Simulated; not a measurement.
Data:

SnAu (NiAs type, P6_3/mmc), a = b = 4.3586 Å, c = 5.6000 Å, α = β = 90.00°, γ = 120.00°.

This is the r²SCAN-relaxed structure.

Q: All from DFT-r²SCAN with PAW potentials, unless another level is named. Estimate the formation energy from the elements (no fitted shifts).

A: -0.13 eV/atom.

Q: Predict the density of states at the Fermi level.

A: 0.32 states/eV per atom (mean over ±0.08 eV).

The first step of the workflow began from a Materials Project structure, measured or hypothetical; the Crystallography Open Database files this formula in space group No. 194, but the cells were not matched. Its standing as an ambient phase is unchecked. The r²SCAN relaxation kept the symmetry of its start; of distortions, only those at the zone centre were tested. Axis ratios of metals converge slowly with the k-mesh, so a and c are less sure than the volume. The references are the lowest solids computed at this level, not always the standard phases. Spin–orbit coupling is left out wherever it is not named.

Potentials: the later of the program's two PAW sets.
